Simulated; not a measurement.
hypothetical YSi (rock salt)

```xyz
2
Lattice="0.0000 2.9171 2.9171 2.9171 0.0000 2.9171 2.9171 2.9171 0.0000" Properties=species:S:1:pos:R:3 pbc="T T T"
Si     0.0000     0.0000     0.0000
Y      2.9171     2.9171     2.9171
```

E(V) scan at fixed shape, V₀ the volume above. Symmetry pins the atoms to their sites.

Level of theory: r2SCAN (plane waves to 500 eV, PAW, scalar-relativistic). k mesh 15×15×15 (Γ-centred), Fermi-Dirac smearing 0.05 eV. The energy includes the smearing's −TS. YSi is run without spin polarisation. YSi was placed on the rocksalt prototype; in this space group it isn't among the measured cells at hand, so it is a hypothetical phase, unless it forms under other conditions. YSi was relaxed with its symmetry unable to fall. ΔE is measured from the relaxed starting cell. The last digit holds for this mesh only.

```json
[
 {"V (Å³/atom)": "23.333", "ΔE (meV/atom)": "21.1"},
 {"V (Å³/atom)": "23.705", "ΔE (meV/atom)": "11.6"},
 {"V (Å³/atom)": "24.078", "ΔE (meV/atom)": "5.1"},
 {"V (Å³/atom)": "24.450", "ΔE (meV/atom)": "1.3"},
 {"V (Å³/atom)": "24.822", "ΔE (meV/atom)": "0.0"},
 {"V (Å³/atom)": "25.195", "ΔE (meV/atom)": "1.1"},
 {"V (Å³/atom)": "25.567", "ΔE (meV/atom)": "4.4"},
 {"V (Å³/atom)": "25.939", "ΔE (meV/atom)": "9.8"},
 {"V (Å³/atom)": "26.312", "ΔE (meV/atom)": "17.2"}
]
```

**Question.** What bulk modulus B₀ follows from a third-order Birch-Murnaghan fit?

**Answer.** 68.1 GPa.

**Question.** What is the fitted pressure derivative B₀′?

**Answer.** 3.6.

(A scan under strain: stresses follow from slopes of the energy per volume, elastic moduli from its curvatures.)
